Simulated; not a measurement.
Cu$_{3}$PdN (anti-perovskite, Pm-3m), PBEsol (plane waves, PAW), all energies at zero smearing, with the estimated change up to a 700 eV cutoff added, with one set of potentials and settings (totals compare only within such a set). Cell of 5 atoms (3 Cu, 1 Pd, 1 N): -27051.144 eV.

```csv
element,reference phase,E (eV/atom)
Cu,"Fm-3m, 1 atoms in the cell",-6588.7768
Pd,"Fm-3m, 1 atoms in the cell",-6906.6520
N,"P2_13, 8 atoms in the cell",-378.4882
```

Formation energy per atom, worked out: (-27051.144 − 3×(-6588.7768) − 1×(-6906.6520) − 1×(-378.4882))/5 = 0.065 eV/atom (6 kJ per mol of atoms), at 0 K, without zero-point energy or fitted corrections.

The first step of the workflow began from a Materials Project structure, measured or hypothetical; the Crystallography Open Database copy checked does not list it. Its standing as an ambient phase is unchecked. Symmetry was held in the PBEsol relaxation; its stability against distortions is not shown here. The run is not spin-polarised. The references are the lowest solids computed at this level, not always the standard phases (solids in place of the gases).

Potentials: the later of the program's two PAW sets.
